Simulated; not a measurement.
CaF2 in space group Pnma (No. 62; Ca on 4c, F on 4c, F on 4c) under volume change, r²SCAN in a plane-wave PAW code, shape and atoms relaxed at each volume.

```tsv
V (Å³/atom)	E − E(relaxed) (meV/atom)	P (GPa)	gap on the k-mesh (eV)
11.173	32.5	10.38	8.99
11.541	13.5	6.26	8.92
11.910	3.1	2.82	8.86
12.278	0.0	0.00	8.72
12.646	2.7	-2.28	8.49
13.015	10.1	-4.04	8.28
13.383	21.0	-5.34	8.07
```

Problem. What does a third-order Birch–Murnaghan fit give for V₀, B₀ and B′?

Solution. V₀ = 12.28 Å³/atom, B₀ = 82.4 GPa, B′ = 6.3.

Problem. How does the gap respond to pressure near equilibrium?

Solution. It widens under pressure, but not at one rate. Expansion to −2.28 GPa lowers it from 8.72 to 8.49 eV, while compression to 2.82 GPa raises it only to 8.86 eV, and further compression adds less still (8.92 eV at 6.26 GPa). A single slope fitted across equilibrium would hide this bend (all for the gap sampled on this mesh).

The workflow started from a Materials Project entry (that database holds measured and hypothetical structures alike); the Crystallography Open Database copy checked does not list it. It is not the phase usual at ambient conditions (space group No. 225). The r²SCAN relaxation kept the symmetry of its start; its stability against distortions is not shown here.

Potentials: the earlier of the program's two PAW sets. The files were generated under PBE; for other functionals the program regenerates the frozen cores, and for LDA and PBEsol the local potential too.
